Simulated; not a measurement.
Relaxed VN (rock salt):

```xyz
2
Lattice="0.0000 2.0524 2.0524 2.0524 0.0000 2.0524 2.0524 2.0524 0.0000" Properties=species:S:1:pos:R:3 pbc="T T T"
N      0.0000     0.0000     0.0000
V      2.0524     2.0524     2.0524
```

In this cell atom 2 (V, nearest neighbour N at 2.052 Å; its periodic images, 2.9 Å or more away, move with it) is moved by s towards the nearest neighbour, unit vector (0.000, -1.000, 0.000); all other atoms and the cell stay fixed.

Computed with r2SCAN (plane waves to 500 eV, PAW, scalar-relativistic). k mesh 16×16×16 (Γ-centred), Fermi-Dirac smearing 0.05 eV. Energies are smeared free energies. Left out: 2 of 11 points, with atoms too close for the PAW data. With partly filled bands, energies and forces of such displacements shift with the k mesh and the smearing. On this mesh the relaxed cell isn't quite at rest: it carries a pressure of -0.8 GPa (compression positive) at the zero of the scan. Relaxed VN ends ferromagnetic. The PAW data are the program's earlier set. VN was relaxed with its symmetry unable to fall. Other magnetic orders were not checked, so this need not be the ground state. The zero of ΔE is the undisplaced structure. The last digit holds for this mesh only.

```tsv
s (Å)	ΔE (meV/cell)
-0.328	466.7
-0.246	228.9
-0.164	89.8
-0.082	withheld
0.000	0.0
0.082	withheld
0.164	89.8
0.246	228.9
0.328	466.7
```

Task: Fit an even polynomial form (powers 2, 4, 6) to the given rows and predict ΔE at s = -0.082.

Result: Least squares on the 7 given rows: ΔE = (2956)·s² + (14710)·s⁴ + (-17280)·s⁶, in meV/cell with s in Å; root-mean-square residual 0.04 meV/cell. At -0.082 the fit gives 20.5 meV/cell; the calculation gives 19.9 meV/cell, so the interpolation is off by 0.6 (+3.0 %). The quadratic term alone would give 19.9 meV/cell.

(A displaced cell: forces are minus the slopes of the energy, force constants its curvatures, and phonons follow from these.)
